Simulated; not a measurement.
P (black phosphorus), relaxed with PBE (plane waves, PAW): a = 3.3106 Å, b = 11.2942 Å, c = 4.5656 Å, α = β = γ = 90.00°.

| Property | Value |
|---|---|
| gap (eV) | 0.14 |

Task: The same phase is relaxed and computed with PBEsol in the same code. What are the cell and these values now?

Result: a = 3.318 Å, b = 10.303 Å, c = 4.193 Å, α = 90.00°, β = 90.00°, γ = 90.00°.

* **gap (eV)**: none

Weakly bound layers, chains or molecules computed without a dispersion correction, so cells and soft constants are ill determined: P, black phosphorus with PBE; P, black phosphorus with PBEsol. All cells were relaxed under the symmetry of their starts (and spin orders); stability against distortions was not tested throughout.

Potentials: the earlier of the program's two PAW sets. The files were generated under PBE; for other functionals the program regenerates the frozen cores, and for LDA and PBEsol the local potential too.

The program is a plane-wave DFT code.
